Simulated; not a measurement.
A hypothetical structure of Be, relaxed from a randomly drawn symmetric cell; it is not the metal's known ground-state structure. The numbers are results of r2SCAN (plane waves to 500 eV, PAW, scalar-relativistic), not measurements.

```xyz
2
Lattice="3.1239 0.0000 0.0000 -1.5620 2.7054 0.0000 0.0000 0.0000 2.3361" Properties=species:S:1:pos:R:3 pbc="T T T"
Be     1.5620     0.9018     0.5840
Be     0.0000     1.8036     1.7521
```

Problem. Find the space group and the Wyckoff positions (tolerance 0.01 Å).

Solution. Space group P6₃/mmc (No. 194); a = 3.124 Å, b = 3.124 Å, c = 2.336 Å, α = 90.00°, β = 90.00°, γ = 120.00°

```csv
atom,site,symmetry,x,y,z
Be,2d,-6m2,0.6667,0.3333,0.2500
```

Problem. Give the shortest distances between elements (the closest pairs, up to four, under 3.6 Å).

Solution. Be–Be 2.15 Å.

```json
{
  "volume_per_atom": "9.87 Å³",
  "density": "1.52 g/cm³",
  "band_gap": "no gap (metallic)",
  "Density of states at the Fermi level": "about 0.21 states/eV/atom (0.05 eV Fermi–Dirac broadening, 17×17×20 k-mesh)"
}
```

The run was made without spin polarisation.

The run could not lose the symmetry of its start.
